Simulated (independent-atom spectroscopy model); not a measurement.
CsYZnTe₃: ion backscattering

Material: CsYZnTe₃, density 5.229 g/cm³ (from a cell in the Crystallography Open Database). Calculated for a thin film: kinematic factor at the mean atomic weight, Rutherford cross section in the laboratory frame with L'Ecuyer screening, area = atoms × cross section. Energy loss, isotope splitting and nuclear resonances are left out, resolution is ideal, and atoms about as light as the ion give no peak.

Conditions: 2 MeV ⁴He ions, scattering angle 165°.

```csv
energy (keV),assignment,relative intensity,kinematic factor,cross section (b/sr)
1572,Zn,11.1,0.7858,1.19
1675,Y,18.8,0.8377,2.02
1768,Te,100.0,0.8839,3.58
1777,Cs,37.3,0.8883,4.01
```

Task: How do the shares of the listed intensity compare with the atomic fractions?

Result: Te: 59.8 % of the intensity, 50.0 % of the atoms; Cs: 22.3 % of the intensity, 16.7 % of the atoms; Y: 11.2 % of the intensity, 16.7 % of the atoms; Zn: 6.6 % of the intensity, 16.7 % of the atoms. The Rutherford cross section grows roughly as Z².
